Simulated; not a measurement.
A starting guess for Ce:

```yaml
crystal:
  lattice:
    - [0.00000, 2.58000, 2.58000]
    - [2.58000, 0.00000, 2.58000]
    - [2.58000, 2.58000, 0.00000]
  atoms:
    - { symbol: Ce, position: [0.00000, 0.00000, 0.00000], spin: 1.0 }
```

Question: What pressure does the unnamed program at the PBEsol level (PAW) find here?

Answer: -8.0 GPa.

Question: Cell and atoms are relaxed under the start's symmetry. What changes?

Answer: The volume shrinks by 29.9 % and the energy changes by -369 meV/atom; space group Fm-3m. Structure at the end of this first relaxation, on a coarse k-mesh:
```yaml
crystal:
  lattice:
    - [0.00000, 2.29155, 2.29155]
    - [2.29155, 0.00000, 2.29155]
    - [2.29155, 2.29155, 0.00000]
  atoms:
    - { symbol: Ce, position: [0.00000, 0.00000, 0.00000] }
```

Symmetry was held in the PBEsol relaxation. The workflow began spin-polarised and lost its moments. The 4f shell is in the valence. No Hubbard U is applied. Scalar-relativistic: spin–orbit coupling is off unless named, which matters more the heavier the elements.

Potentials: the earlier of the program's two PAW sets. The files were generated under PBE; for other functionals the program regenerates the frozen cores, and for LDA and PBEsol the local potential too.
